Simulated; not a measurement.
Problem. Monolayer SnH (capped honeycomb (chair)-type, P-3m1 in the vacuum cell, 4 atoms) is relaxed with plane-wave PAW r²SCAN+D4. What in-plane lattice and thickness result?

Solution. a = 4.648 Å; 4.27 Å between the outermost nuclei.

Band gap: 0.85 eV (direct). Valence-band maximum: at Γ. Conduction-band minimum: at Γ. Electron affinity (Kohn–Sham): 4.23 eV. Electron effective mass, in the valley at Γ: 0.044 mₑ. Hole effective mass, in the valley at Γ: band 1: 0.45 mₑ; band 2: 0.043 mₑ. Gap with spin–orbit coupling: 0.64 eV. HSE06 ionisation potential: 5.26 eV. Bader charges: Sn +0.33, H -0.33 e.

The layer was typed in or built on a layer type; whether it exists free-standing was not checked. The cell was relaxed with r²SCAN+D4 under the symmetry of its start; whether a distortion lowers the energy is not shown. Spin–orbit coupling is left out wherever it is not named.

Potentials: the later of the program's two PAW sets.
